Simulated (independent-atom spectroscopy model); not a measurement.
## X-ray reflectivity of CuO / GaAs

Simulated: specular X-ray reflectivity by Parratt recursion with Névot-Croce roughness and Henke factors; no beam divergence or background; θ is the grazing angle of incidence, not 2θ. Photon energy 8047.8 eV; layers from the top.

```
layer  density (g/cm³)  thickness (nm)  roughness of its top (nm)
  CuO             5.91            4.35                       0.14
 GaAs             5.32       substrate                       0.25
```

```tsv
θ (°)	log₁₀ R
0.1	-0.01
0.15	-0.01
0.2	-0.01
0.25	-0.02
0.3	-0.08
0.35	-0.75
0.4	-1.10
0.45	-1.37
0.5	-1.59
0.55	-1.79
0.6	-1.97
0.65	-2.15
0.7	-2.32
0.75	-2.48
0.8	-2.64
0.85	-2.80
0.9	-2.95
0.95	-3.08
1	-3.20
1.05	-3.30
1.1	-3.38
1.15	-3.44
1.2	-3.49
1.25	-3.53
1.3	-3.57
1.35	-3.61
1.4	-3.65
1.45	-3.70
1.5	-3.75
1.55	-3.81
1.6	-3.87
1.65	-3.94
1.7	-4.02
1.75	-4.10
1.8	-4.18
1.85	-4.27
1.9	-4.34
1.95	-4.42
2	-4.48
2.05	-4.53
```

The reflectivity stays below one half from 0.35° on. Away from its ends the grid shows no minima deeper than 0.02 in log₁₀ R, and log₁₀ R is -4.5 at 2.05°.
